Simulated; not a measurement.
Sb₂Te₃:
```
Sb2Te3
1.0
    2.15308     1.24308    10.61291
   -2.15308     1.24308    10.61291
    0.00000    -2.48617    10.61291
Sb Te
2 3
Direct
  0.39576   0.39576   0.39576
  0.60424   0.60424   0.60424
  0.00000   0.00000   0.00000
  0.21775   0.21775   0.21775
  0.78225   0.78225   0.78225
```

Relaxed with r²SCAN. Special points in fractions of this cell's reciprocal vectors: Γ (0.000, 0.000, 0.000); T (0.500, 0.500, 0.500); H2 (0.824, 0.176, 0.500); H0 (0.500, -0.176, 0.176); L (0.500, 0.000, 0.000); S0 (0.338, -0.338, 0.000); S2 (0.662, 0.000, 0.338); F (0.500, 0.000, 0.500).

**Question.** List the band energies nearest the valence-band maximum at these points for the unnamed program at the r²SCAN level (PAW).

**Answer.** In eV from the valence-band maximum; about four levels below and three above (degenerate sets whole), none deeper than 8.9 eV; points with the same levels are listed once.

```
k                           below           above
--  -----------------------------  --------------
Γ    -1.89 -1.89 -1.16 -1.16 0.00  0.47 0.67 0.67
T         -1.25 -1.25 -0.97 -0.55  0.75 0.86 0.86
H2        -3.07 -2.00 -1.05 -0.79  1.31 1.66 2.38
L         -3.03 -2.13 -1.31 -0.70  0.73 1.28 2.42
S0  -3.26 -3.26 -1.98 -1.11 -0.78  1.27 1.97 2.13
F         -2.20 -1.79 -1.55 -1.17  1.04 1.35 1.76
```

Space group R-3m. The cell was relaxed with r²SCAN under the symmetry of its start. Spin–orbit coupling is left out wherever it is not named.

Potentials: the later of the program's two PAW sets.
